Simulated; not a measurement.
**TaSiO3, before and after**

The guess for TaSiO3 was proposed by analogy with related compounds (Pmma, No. 51). Its size is a guess.

start:

Space group Pmma (No. 51). a = 8.200 Å, b = 2.850 Å, c = 4.840 Å, α = 90.00°, β = 90.00°, γ = 90.00°
| atom | site | symmetry | x | y | z |
| --- | --- | --- | --- | --- | --- |
| Ta | 2c | .2/m. | 0.0000 | 0.0000 | 0.5000 |
| Si | 2f | mm2 | 0.2500 | 0.5000 | 0.0740 |
| O | 4j | .m. | 0.4160 | 0.5000 | 0.2810 |
| O | 2e | mm2 | 0.2500 | 0.0000 | 0.8700 |

Method: DFT PBE, scalar-relativistic, plane waves, PAW. Cutoff 420 eV, Gaussian smearing, Γ-centred meshes. Cell and atoms relax first on a coarse mesh, the cell is then made exact in the group found at 0.06 to 0.08 Å, and last on a converged mesh; the steps can't lower the symmetry of their start. No spin polarisation.

end:

Space group Pmma (No. 51). a = 5.823 Å, b = 2.793 Å, c = 9.490 Å, α = 90.00°, β = 90.00°, γ = 90.00°
| atom | site | symmetry | x | y | z |
| --- | --- | --- | --- | --- | --- |
| Ta | 2c | .2/m. | 0.0000 | 0.0000 | 0.5000 |
| Si | 2f | mm2 | 0.2500 | 0.5000 | 0.2251 |
| O | 4j | .m. | 0.4773 | 0.5000 | 0.3301 |
| O | 2e | mm2 | 0.2500 | 0.0000 | 0.1327 |

The symmetry stays Pmma (No. 51). The volume per atom grows by 36.5 %, from 11.3 to 15.4 Å³. The shortest distance goes from 1.69 Å (Si–O) to 1.65 Å (Si–O). The end is written in a standard setting, so origin, axes and order of atoms can differ from the start's.

```
Volume per atom                            : 15.4 Å³
Density                                    : 5.5 g/cm³
Energy over the elements                   : −2.13 eV/atom
Gap on the 6×12×4 mesh of the 10-atom cell : 0 eV (a metal)
```

The zero of energy is the elements' standard structures at the same level (O₂ as a molecule); no fitted shifts are applied. It lies below the elements, which doesn't yet make it stable against other compounds or structures.

The last run used Gaussian smearing of 0.10 eV. Weakly bound directions are ill-defined at this level, which has no dispersion term. These runs have no spin–orbit coupling, which can matter for Ta. A later test with randomly moved atoms came back to the same energy, though modes that don't fit the test's cell weren't probed.

Timing: 5 of the runs behind this (inputs of 10 atoms; 1 unconverged or failed) lasted 25 s to 5.6 min of wall time each (median 68 s), on one thread of Intel Xeon 6975P-C (Granite Rapids). For example: PBE single point (2 runs), 25 to 29 s each; PBE cell relaxation (2 runs), 2.8 to 5.6 min each. Launch command: `dft run input.yaml --threads 1 --pin off --max-ram 2560MiB --backend cpu --events-out ev --progress --plain --runs-dir out`. This isn't a like-for-like benchmark. The hosts were shared, and the program was a development build.
